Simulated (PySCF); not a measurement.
What different calculations give for C2H6Se (SMILES C[Se]C)

**Molecular properties.** Dipole moment: 1.69 D (HF/def2-TZVPD, PySCF) [1]. Dipole moment: 1.46 D (PBE/def2-TZVPD, PySCF) [1]. Highest occupied level: -8.65 eV (HF/def2-TZVPD, PySCF) [1]. Highest occupied level: -4.92 eV (PBE/def2-TZVPD, PySCF) [1]. Mean static polarisability: 55.7 bohr³ (HF/def2-TZVPD, PySCF) [1]. Mean static polarisability: 59.5 bohr³ (PBE/def2-TZVPD, PySCF) [1]. Orbital gap: 10.22 eV (HF/def2-TZVPD, PySCF) [1]. Orbital gap: 4.14 eV (PBE/def2-TZVPD, PySCF) [1].

[1] gas phase, geometry PBE-D3(BJ)/def2-SVP.

Each value carries the errors of the level beside it; levels differ from row to row.
